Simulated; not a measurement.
IrO₂:
```cif
data_Ir2O4
_chemical_formula_sum 'Ir2 O4'
_space_group_name_H-M_alt 'P42/mnm'
_space_group_IT_number 136
_space_group_name_Hall '-P 4n 2n'
_cell_length_a 4.43234
_cell_length_b 4.43234
_cell_length_c 3.13670
_cell_angle_alpha 90.000
_cell_angle_beta 90.000
_cell_angle_gamma 90.000
loop_
_atom_site_label
_atom_site_type_symbol
_atom_site_symmetry_multiplicity
_atom_site_Wyckoff_symbol
_atom_site_fract_x
_atom_site_fract_y
_atom_site_fract_z
_atom_site_occupancy
Ir1 Ir 2 a 0.00000 0.00000 0.00000 1
O1 O 4 f 0.30914 0.30914 0.00000 1
```

Relaxed at zero pressure with the unnamed program at the LDA level (PAW).

**Question.** The volume is lowered by 3 % and shape and atoms relax at that volume. What pressure results, and how do the axes share the change?

**Answer.** 10.2 GPa; a -1.3 %, b -1.3 %, c -0.5 %; the energy rises by 10 meV/atom.

**Question.** Give the new structure.

**Answer.** 
Space group P4₂/mnm (No. 136); a = b = 4.376 Å, c = 3.121 Å, α = β = γ = 90.00°

| atom | site | symmetry | x | y | z |
|---|---|---|---|---|---|
| Ir | 2a | m.mm | 0.0000 | 0.0000 | 0.0000 |
| O | 4f | m.2m | 0.3096 | 0.3096 | 0.0000 |

The phase is kept; no other phase was compared at this pressure.

Space group P4_2/mnm (rutile). The LDA relaxation kept the symmetry of its start. The run is not spin-polarised. Spin–orbit coupling is left out wherever it is not named.

Potentials: the earlier of the program's two PAW sets. The files were generated under PBE; for other functionals the program regenerates the frozen cores, and for LDA and PBEsol the local potential too.
